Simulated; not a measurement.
MgSe:
Space group F-43m (No. 216); a = b = c = 5.947 Å, α = β = γ = 90.00°

```csv
atom,site,symmetry,x,y,z
Mg,4a,-43m,0.0000,0.0000,0.0000
Se,4c,-43m,0.2500,0.2500,0.2500
```
(The calculation used a cell of 2 atoms; values per cell refer to that cell.)

This is the r²SCAN-relaxed structure.

Q: All from r²SCAN in a plane-wave PAW code, unless another level is named. Estimate the Bader charges.

A: Mg +1.65, Se -1.65 e.

The first step of the workflow began from a Materials Project structure, measured or hypothetical; the Crystallography Open Database copy checked does not list it. COD files the formula under space group No. 225, so this cell is another polymorph or a model. Its standing as an ambient phase is unchecked. The r²SCAN relaxation kept the symmetry of its start; its stability against distortions is not shown here.

Potentials: the later of the program's two PAW sets.
